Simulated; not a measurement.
BP:
```cif
data_BP
_chemical_formula_sum 'B1 P1'
_space_group_name_H-M_alt 'Pm-3m'
_space_group_IT_number 221
_space_group_name_Hall '-P 4 2 3'
_cell_length_a 2.71080
_cell_length_b 2.71080
_cell_length_c 2.71080
_cell_angle_alpha 90.000
_cell_angle_beta 90.000
_cell_angle_gamma 90.000
loop_
_atom_site_label
_atom_site_type_symbol
_atom_site_symmetry_multiplicity
_atom_site_Wyckoff_symbol
_atom_site_fract_x
_atom_site_fract_y
_atom_site_fract_z
_atom_site_occupancy
B1 B 1 a 0.00000 0.00000 0.00000 1
P1 P 1 b 0.50000 0.50000 0.50000 1
```

A property workflow with r²SCAN in a plane-wave PAW code, all on one shared machine, so costs are rough. They are CPU times relative to one bare SCF run on the 15×15×15 mesh, and much of their spread comes from the meshes listed.

```
step                                     k-mesh, cutoff  relative cost
-------------------------------------  ----------------  -------------
first relaxation (coarse mesh)            9×9×9, 500 eV              2
final relaxation                       15×15×15, 500 eV              3
SCF, bands and DOS                     15×15×15, 500 eV              3
elastic tensor (finite strains)        31×31×31, 500 eV             80
Bader charges                          15×15×15, 500 eV              5
six volumes for the equation of state  15×15×15, 500 eV              6
```

The first relaxation (coarser mesh, looser tolerances) ended 0.39 % from the final volume.

The start of the workflow was typed in or built on a structure type; neither database checked (COD, Materials Project) lists it. It is not the phase usual at ambient conditions (space group No. 216). Symmetry was held in the r²SCAN relaxation. At this level the phase is mechanically unstable. Its formation energy is positive at this level. As this level gives no gap, shear constants depend on the k-mesh and smearing (Fermi–Dirac, 0.1 eV here).

Potentials: the earlier of the program's two PAW sets. The files were generated under PBE; for other functionals the program regenerates the frozen cores, and for LDA and PBEsol the local potential too.
